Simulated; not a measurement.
LaSe (rock salt)

```
LaSe
1.0
    0.00000     3.05352     3.05352
    3.05352     0.00000     3.05352
    3.05352     3.05352     0.00000
La Se
1 1
Direct
  0.00000   0.00000   0.00000
  0.50000   0.50000   0.50000
```

The slice is a {111} plane (indices of the conventional cell) through the point (0.500, 0.500, 0.500) (fractional), spanned by u = [100] and v = [-1 2 0] in vectors of this cell: u (4.32 Å) and v (7.48 Å, at 90° to u). It covers one period; positions are fractions (u, v).

All values below come from r2SCAN (plane waves to 500 eV, PAW, scalar-relativistic). k mesh 13×13×13. Inside the PAW spheres the values are not all-electron values, and peaks at nuclei hang on which shells count as valence. LaSe is run without spin polarisation. LaSe was relaxed with its symmetry unable to fall.

Q: Sketch the electron localisation function (ELF) on this plane as a map.

A: 
```
|xx##@@@@**..  ..**@@@@##|
|@@@@@@%%==      ==%%@@@@|
|@@@@%%++..      ..++%%@@|
|**++--..          ..--++|
|                        |
|      ..--++**++--..    |
|    ..++%%@@@@@@%%++..  |
|    ==%%@@@@@@@@@@%%==  |
|  ..**@@@@##xx##@@@@**..|
|  ..##@@@@xxxxxx@@@@##..|
|  ..**@@@@##xx##@@@@**..|
|    ==%%@@@@@@@@@@%%==  |
|    ..++%%@@@@@@%%++..  |
|      ..--++**++--..    |
|                        |
|**++--..          ..--++|
|@@@@%%++..      ..++%%@@|
|@@@@@@%%==      ==%%@@@@|
|xx##@@@@**..  ..**@@@@##|
|xxxx@@@@##..  ..##@@@@xx|
```
Scale: ten equal steps from 0.06 (start of ' ') to 0.79 (end of '@'), in the order ' .:-=+*#%@'. Values: electron localisation function (ELF). The map has 12 points along u (two characters each, u = 0 at the left) and 20 along v (v = 0 in the bottom row). Points within 0.5 Å of a nucleus are blanked (x), as the pseudised field means little there.
